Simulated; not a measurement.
Q: TeO₂ in space group P4_12_12 (No. 92; Te on 4a, O on 8b) is relaxed with the unnamed program at the r²SCAN level (PAW). What lattice parameters of the conventional cell result?

A: a = 4.845 Å, c = 7.703 Å.

Q: Give the free coordinates with the occupied sites.

A: In one choice of origin and axes:

```tsv
atom	site	symmetry	x	y	z
Te	4a	..2	0.0299	0.0299	0.0000
O	8b	1	0.1389	0.2620	0.1840
```

Q: Is it a metal or does it have a gap at this level?

A: A gap of 3.43 eV, indirect.

The workflow started from a Materials Project entry (that database holds measured and hypothetical structures alike); the Crystallography Open Database files this formula in space group No. 92, but the cells were not matched. Its standing as an ambient phase is unchecked. Symmetry was held in the r²SCAN relaxation; its stability against distortions is not shown here. Spin–orbit coupling is left out wherever it is not named.

Potentials: the later of the program's two PAW sets.
